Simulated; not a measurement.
According to the unnamed program at the PBEsol level (PAW), AlPd in the rock salt structure (Fm-3m) relaxes to a = 5.068 Å. Pd has 6 nearest neighbours from 2.53 Å (octahedral); Al has 6 nearest neighbours from 2.53 Å (octahedral). Against the elements it lies at -0.39 eV/atom, with no fitted shifts.

Electronic character: metallic (no gap). Gap from PBEsol with spin–orbit coupling: none (metallic).

An equation-of-state fit gives a bulk modulus of 122 GPa. The relaxed-ion elastic constants in GPa are C11 = 235, C12 = 66.6, C44 = -16.9. The highest mode at Γ lies at 230 cm⁻¹.

The start of the workflow was typed in or built on a structure type; neither database checked (COD, Materials Project) lists it. Its standing as an ambient phase is unchecked. The PBEsol relaxation kept the symmetry of its start. At this level the phase is mechanically unstable. No spin polarisation was allowed. As this level gives no gap, shear constants depend on the k-mesh and smearing (Fermi–Dirac, 0.1 eV here). As this level gives no gap, phonon frequencies hold no LO–TO term and depend on the k-mesh and smearing (Fermi–Dirac, 0.1 eV here). The references are the lowest solids computed at this level, not always the standard phases. Spin–orbit coupling is left out wherever it is not named.

Potentials: the earlier of the program's two PAW sets. The files were generated under PBE; for other functionals the program regenerates the frozen cores, and for LDA and PBEsol the local potential too.
